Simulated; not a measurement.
Input file for the program:

Input:
```yaml
crystal:
  lattice:
    - [3.8327952825, 0.0, 0.0]
    - [0.0, 3.8327952825, 0.0]
    - [0.0, 0.0, 8.3702662052]
  atoms:
    - { symbol: Y, position: [0.0, 0.5, 0.1345214268] }
    - { symbol: Y, position: [0.5, 0.0, 0.8654785732] }
    - { symbol: Br, position: [0.0, 0.5, 0.6694772112] }
    - { symbol: Br, position: [0.5, 0.0, 0.3305227888] }
    - { symbol: O, position: [0.0, 0.0, 0.0] }
    - { symbol: O, position: [0.5, 0.5, 0.0] }
kpoints:
  mp_grid: { grid: [7, 7, 4] }
hamiltonian:
  xc: r2scan
  dispersion: d4
  pseudopotentials: { kind: paw }
scf:
  occupations: { method: gaussian, width: 0.01 }
relax:
  f_tol: 0.01
  max_steps: 60
  cell: { stress_tol: 0.008 }
output: { eigenvalues: true }
```

Output (shortened):

```
Pseudopotential: Y, paw, valence charge 11
Pseudopotential: Br, paw, valence charge 7
Pseudopotential: O, paw, valence charge 6
Functional definition: r2SCAN
Crystal: 6 atoms, lattice volume = 122.962 Å³
Basis set: ecut = 500 eV, 3087 PW (Γ), exchange–correlation on 120×120×256 points (64 copies of the dense FFT grid, shifted against one another)
Bands: 30, of which v1, the nominal top of the filled ones, is band 24 counted from 1 (23 counted from 0)
Symmetry: 16 space group operations
Space group: P4/nmm (ITA 129), of the structure as read, at distance tolerance 5.0e-5 Å
k-points: 30 of 196
SCF iter   1: F=—  HF=-14456.975570 eV  |F-HF|=—  |Δ(HF+E_count)|=         —  Δρ=7.79e-3  dr2=1.06e-1  dr2_τ=1.88e-1  ethr=1.77e-3  ⟨swp⟩=6.3  Hψ=4043  notcnv=0
preconditioner: auto → Resta (q_TF=auto, 2.332 Å⁻¹)
SCF iter   2: F=—  HF=-14457.087755 eV  |F-HF|=—  |Δ(HF+E_count)|=   1.12e-1  Δρ=3.75e-3  dr2=1.18e-2  dr2_τ=2.79e-3  ethr=2.20e-4  ⟨swp⟩=2.5  Hψ=1779  notcnv=0  defer=49
SCF iter   3: F=—  HF=-14457.086451 eV  |F-HF|=—  |Δ(HF+E_count)|=   1.30e-3  Δρ=1.38e-3  dr2=1.89e-3  dr2_τ=2.04e-4  ethr=2.47e-5  ⟨swp⟩=3.7  Hψ=1728  notcnv=0  defer=49
SCF iter   4: F=—  HF=-14457.086402 eV  |F-HF|=—  |Δ(HF+E_count)|=   4.83e-5  Δρ=3.90e-4  dr2=1.14e-4  dr2_τ=1.84e-5  ethr=3.94e-6  ⟨swp⟩=2.0  Hψ=1467  notcnv=0  defer=49
SCF iter   5: F=—  HF=-14457.086423 eV  |F-HF|=—  |Δ(HF+E_count)|=   2.02e-5  Δρ=9.93e-5  dr2=1.13e-5  dr2_τ=9.91e-7  ethr=2.37e-7  ⟨swp⟩=2.0  Hψ=1319  notcnv=0  defer=49
SCF iter   6: F=—  HF=-14457.086426 eV  |F-HF|=—  |Δ(HF+E_count)|=   3.83e-6  Δρ=1.40e-5  dr2=1.79e-7  dr2_τ=2.72e-8  ethr=2.35e-8  ⟨swp⟩=2.0  Hψ=1355  notcnv=0  defer=49
SCF iter   7: F=-14457.086427 eV  HF=-14457.086427 eV  |F-HF|=7.89e-10  |Δ(HF+E_count)|=   1.79e-7  Δρ=3.04e-6  dr2=1.22e-8  dr2_τ=8.31e-10  ethr=2.08e-10  ⟨swp⟩=10.7  Hψ=4251  notcnv=0
SCF 1 converged in 7 iterations: F = -14457.086427 eV  dr2 = 1.22e-8
relax step   1: F+E_penalty+E_count = -14457.08642657 eV  Δ(F+E_penalty+E_count) = +0.000e0 eV  max|allowed force component| = 1.697e-3 eV/Å  Δτ_max = 0.0000 Å  P = +0.004 GPa  Ω = 122.962 Å³  (7 SCF iters, dr2 threshold 1.00e-7 eV, accepted)
Crystal: 6 atoms, lattice volume = 122.938 Å³
iter 1 solved again at ethr=2.55e-9 eV; its pass at ethr=3.10e-3 eV (dr2=1.23e-6 eV) is discarded
SCF iter   1: F=—  HF=-14457.086426 eV  |F-HF|=—  |Δ(HF+E_count)|=         —  Δρ=3.62e-5  dr2=1.25e-6  dr2_τ=2.84e-5  ethr=2.55e-9  ⟨swp⟩=3.0  Hψ=5289  notcnv=0
preconditioner: auto → Resta (q_TF=auto, 2.332 Å⁻¹)
SCF iter   2: F=—  HF=-14457.086439 eV  |F-HF|=—  |Δ(HF+E_count)|=   1.27e-5  Δρ=1.98e-5  dr2=2.97e-7  dr2_τ=2.44e-8  ethr=2.55e-9  ⟨swp⟩=2.0  Hψ=1621  notcnv=0
SCF iter   3: F=—  HF=-14457.086439 eV  |F-HF|=—  |Δ(HF+E_count)|=   8.31e-8  Δρ=5.98e-6  dr2=2.99e-8  dr2_τ=5.03e-9  ethr=6.19e-10  ⟨swp⟩=2.3  Hψ=1354  notcnv=0
SCF iter   4: F=—  HF=-14457.086439 eV  |F-HF|=—  |Δ(HF+E_count)|=   3.20e-8  Δρ=2.02e-6  dr2=3.76e-9  dr2_τ=6.08e-10  ethr=6.24e-11  ⟨swp⟩=2.0  Hψ=1465  notcnv=0
SCF iter   5: F=—  HF=-14457.086439 eV  |F-HF|=—  |Δ(HF+E_count)|=   2.34e-9  Δρ=1.35e-6  dr2=1.90e-9  dr2_τ=2.74e-10  ethr=7.83e-12  ⟨swp⟩=2.0  Hψ=1380  notcnv=0
SCF iter   6: F=-14457.086439 eV  HF=-14457.086439 eV  |F-HF|=3.09e-11  |Δ(HF+E_count)|=  5.82e-11  Δρ=2.34e-7  dr2=4.60e-11  dr2_τ=5.58e-12  ethr=1.00e-12  ⟨swp⟩=3.0  Hψ=3747  notcnv=0
SCF 2 converged in 6 iterations: F = -14457.086439 eV  dr2 = 4.60e-11
relax step   2: F+E_penalty+E_count = -14457.08643879 eV  Δ(F+E_penalty+E_count) = -1.221e-5 eV  max|allowed force component| = 6.931e-4 eV/Å  Δτ_max = 0.0010 Å  P = -0.006 GPa  Ω = 122.938 Å³  energy of the carried Pulay correction = +7.133e-6 eV  (6 SCF …
Crystal: 6 atoms, lattice volume = 122.885 Å³
iter 1 solved again at ethr=8.49e-9 eV; its pass at ethr=3.10e-3 eV (dr2=4.08e-6 eV) is discarded
SCF iter   1: F=—  HF=-14457.086428 eV  |F-HF|=—  |Δ(HF+E_count)|=         —  Δρ=5.29e-5  dr2=4.20e-6  dr2_τ=5.22e-5  ethr=8.49e-9  ⟨swp⟩=3.0  Hψ=5408  notcnv=0
preconditioner: auto → Resta (q_TF=auto, 2.333 Å⁻¹)
SCF iter   2: F=—  HF=-14457.086458 eV  |F-HF|=—  |Δ(HF+E_count)|=   3.04e-5  Δρ=3.21e-5  dr2=1.12e-6  dr2_τ=6.80e-8  ethr=8.49e-9  ⟨swp⟩=2.0  Hψ=1649  notcnv=0
SCF iter   3: F=—  HF=-14457.086458 eV  |F-HF|=—  |Δ(HF+E_count)|=   1.85e-8  Δρ=1.10e-5  dr2=1.37e-7  dr2_τ=2.90e-8  ethr=2.33e-9  ⟨swp⟩=2.2  Hψ=1427  notcnv=0
SCF iter   4: F=—  HF=-14457.086458 eV  |F-HF|=—  |Δ(HF+E_count)|=   6.06e-8  Δρ=5.59e-6  dr2=2.98e-8  dr2_τ=4.08e-9  ethr=2.86e-10  ⟨swp⟩=2.0  Hψ=1380  notcnv=0
SCF iter   5: F=—  HF=-14457.086458 eV  |F-HF|=—  |Δ(HF+E_count)|=   8.39e-9  Δρ=1.80e-6  dr2=2.48e-9  dr2_τ=7.18e-10  ethr=6.22e-11  ⟨swp⟩=2.0  Hψ=1380  notcnv=0
SCF iter   6: F=-14457.086458 eV  HF=-14457.086458 eV  |F-HF|=1.20e-10  |Δ(HF+E_count)|=   1.00e-9  Δρ=5.38e-7  dr2=2.23e-10  dr2_τ=2.56e-11  ethr=1.13e-12  ⟨swp⟩=5.0  Hψ=3425  notcnv=0
SCF 3 converged in 6 iterations: F = -14457.086458 eV  dr2 = 2.23e-10
relax step   3: F+E_penalty+E_count = -14457.08645814 eV  Δ(F+E_penalty+E_count) = -1.935e-5 eV  max|allowed force component| = 4.162e-4 eV/Å  Δτ_max = 0.0010 Å  P = -0.005 GPa  Ω = 122.885 Å³  energy of the carried Pulay correction = +2.323e-5 eV  (6 SCF …
Crystal: 6 atoms, lattice volume = 122.885 Å³
iter 1 solved again at ethr=8.65e-8 eV; its pass at ethr=3.10e-3 eV (dr2=4.15e-5 eV) is discarded
SCF iter   1: F=—  HF=-14457.086430 eV  |F-HF|=—  |Δ(HF+E_count)|=         —  Δρ=2.82e-6  dr2=1.52e-9  dr2_τ=4.67e-9  ethr=8.65e-8  ⟨swp⟩=4.0  Hψ=6999  notcnv=0
preconditioner: auto → Resta (q_TF=auto, 2.333 Å⁻¹)
SCF iter   2: F=—  HF=-14457.086431 eV  |F-HF|=—  |Δ(HF+E_count)|=   2.91e-7  Δρ=1.50e-6  dr2=6.08e-10  dr2_τ=4.67e-10  ethr=3.16e-12  ⟨swp⟩=4.1  Hψ=2569  notcnv=0
SCF iter   3: F=—  HF=-14457.086431 eV  |F-HF|=—  |Δ(HF+E_count)|=  4.55e-10  Δρ=7.37e-7  dr2=1.00e-10  dr2_τ=9.98e-11  ethr=1.27e-12  ⟨swp⟩=2.0  Hψ=1375  notcnv=0
SCF iter   4: F=—  HF=-14457.086431 eV  |F-HF|=—  |Δ(HF+E_count)|=  1.76e-10  Δρ=1.30e-7  dr2=4.41e-12  dr2_τ=5.09e-12  ethr=1.00e-12  ⟨swp⟩=1.0  Hψ=900  notcnv=0
SCF iter   5: F=-14457.086431 eV  HF=-14457.086431 eV  |F-HF|=5.46e-12  |Δ(HF+E_count)|=  1.46e-11  Δρ=3.48e-8  dr2=7.85e-13  dr2_τ=2.01e-13  ethr=1.00e-12  ⟨swp⟩=6.1  Hψ=3959  notcnv=0
SCF 4 converged in 5 iterations: F = -14457.086431 eV  dr2 = 7.85e-13
relax step   4: F+E_penalty+E_count = -14457.08643060 eV  Δ(F+E_penalty+E_count) = +2.754e-5 eV  max|allowed force component| = 3.993e-4 eV/Å  Δτ_max = 0.0000 Å  P = -0.005 GPa  Ω = 122.885 Å³  stress off target by 5.54e-3 GPa  SCF on the basis re-selected at …
basis re-selected at this cell: Δ(F+E_penalty+E_count) = +2.754e-5 eV, ΔP = +0.000 GPa vs the last step
the relaxation is at rest under the 16 symmetry operations that the run kept from its start: a minimum is not shown …
SCF converged after 5 iterations
Stability not checked: this state was not tested for a lower state beside it, because too few of the mixer's solves of this state at the end of the SCF gave a …
Free energy (F): -14457.086431 eV
Harris-Foulkes:  -14457.086431 eV  (|F-HF|=5.46e-12)
Internal energy: -14457.086431 eV  (E = F + TS)
E sigma→0 (E₀):  -14457.086431 eV
Fermi energy:    8.426120 eV
--- Per-component energies (eV) ---
  E_band       = -300.129764
  E_kinetic    = 1236.599182
  E_local      = -3789.264435  (includes V_loc(G=0)·N_el)
  E_nonlocal   = 333.592969
  E_hartree    = 1478.414810
  E_xc         = -990.614955
  E_vxc        = -892.686438  (∫ρ·V_xc dr)
  E_paw        = -10543.800900  (= ΣΔE_a)
  E_vpaw       = -194.546437  (= ΣTr[D̂ρ^β])
  E_aug_tail   = 0.002095  (compensation charges beyond the density's cutoff)
  E_vtau       = 49.343676  (kinetic-family band-sum trace: ∫τ·v_τ [+ j·A + Jᵃ·Aᵃ] dr)
  E_ewald      = -2180.797513
  E_disp       = -0.529508  (pairwise vdW)
  E_core_change = -0.688176  (= ΣΔE_core)
  E_smearing   =  0.000000  (= −TS)
  E_closure    = 0.000000  (closes the sum)
  Σ components = -14457.086431   (vs F -14457.086431, Δ=0.00e0)
  [band-id]    e_kinetic+e_local+e_nonlocal+2·e_hartree+e_vxc+e_vpaw+e_augmentation_tail+e_vtau = -300.129768   (vs E_band -300.129764, Δ=-3.38e-6)
--- Forces (eV/Å), atoms counted from 1 ---
  atom   1  Y      0.00000000     0.00000000    -0.00039932
  atom   2  Y      0.00000000     0.00000000     0.00039932
  atom   3  Br     0.00000000     0.00000000     0.00025718
  atom   4  Br     0.00000000     0.00000000    -0.00025718
  atom   5  O      0.00000000     0.00000000     0.00000000
  atom   6  O      0.00000000     0.00000000     0.00000000
  max |Σ_I F_I| component: 2.17e-19 eV/Å
--- Stress (GPa, compression-positive) ---
       -0.005539       0.000000       0.000000
        0.000000      -0.005539       0.000000
        0.000000       0.000000      -0.005047
  P = ⅓ Tr σ = -0.0054 GPa (-0.054 kbar)
--- Band table (eV; the first three rows and the last of 30) ---
  k-point 0: bands = ["-35.7723", "-35.6896", "-15.9982", "-15.1459", "-15.1459", "-15.0448", "-14.9174", "-14.9174", "-11.0764", "-10.7458", "-7.9130", "-7.7336", "2.2571", "2.8119", "2.8119", "3.2096", "3.7889", "4.7082", "4.7082", "5.0044", "5.0044", …
  k-point 1: bands = ["-35.7723", "-35.6896", "-15.9980", "-15.1459", "-15.1459", "-15.0453", "-14.9174", "-14.9174", "-11.0763", "-10.7436", "-7.9548", "-7.6921", "2.1197", "2.8128", "2.8128", "3.2093", "4.1612", "4.6187", "4.6187", "5.1658", "5.1658", …
  k-point 2: bands = ["-35.7723", "-35.6896", "-15.9978", "-15.1459", "-15.1459", "-15.0457", "-14.9174", "-14.9174", "-11.0763", "-10.7413", "-7.9863", "-7.6609", "2.0099", "2.8137", "2.8137", "3.2090", "4.5613", "4.5613", "4.8953", "4.9312", "5.3442", …
  k-point 29: bands = ["-35.7034", "-35.6993", "-16.1441", "-16.1132", "-15.2096", "-15.1864", "-15.0567", "-15.0463", "-10.0222", "-10.0106", "-7.5206", "-7.5087", "2.2643", "2.4076", "3.2725", "3.3994", "3.8737", "3.8774", "4.5568", "4.5647", "4.8649", …
--- Relaxed structure (3 steps of the walk, 3 accepted, 1 SCFs on fresh bases) ---
  F+E_penalty+E_count = -14457.08643060 eV   max|allowed force component| = 3.993e-4 eV/Å   (the final SCF, on the basis selected at the relaxed cell)
  cell:  # Å, volume = 122.8846 Å³
    - [3.833289428962754, 0.0, 0.0]
    - [0.0, 3.833289428962754, 0.0]
    - [0.0, 0.0, 8.362849619057489]
  atoms:
    - { symbol: Y, position: [0.0, 0.5, 0.13462395522752532] }
    - { symbol: Y, position: [0.5, 0.0, 0.8653760447724747] }
    - { symbol: Br, position: [0.0, 0.5, 0.6692321049971877] }
    - { symbol: Br, position: [0.5, 0.0, 0.33076789500281245] }
    - { symbol: O, position: [0.0, 0.0, 0.0] }
    - { symbol: O, position: [0.5, 0.5, 0.0] }
```

Cost: very roughly 80 core-seconds on shared cores.

The workflow started from a Materials Project entry (that database holds measured and hypothetical structures alike); the Crystallography Open Database copy checked does not list it. Whether it is the stable phase at ambient conditions was not checked. Symmetry was held in the r²SCAN+D4 relaxation; its stability against distortions is not shown here. No spin polarisation was allowed. Spin–orbit coupling is left out wherever it is not named.

Potentials: the later of the program's two PAW sets.

The program is a plane-wave DFT code.
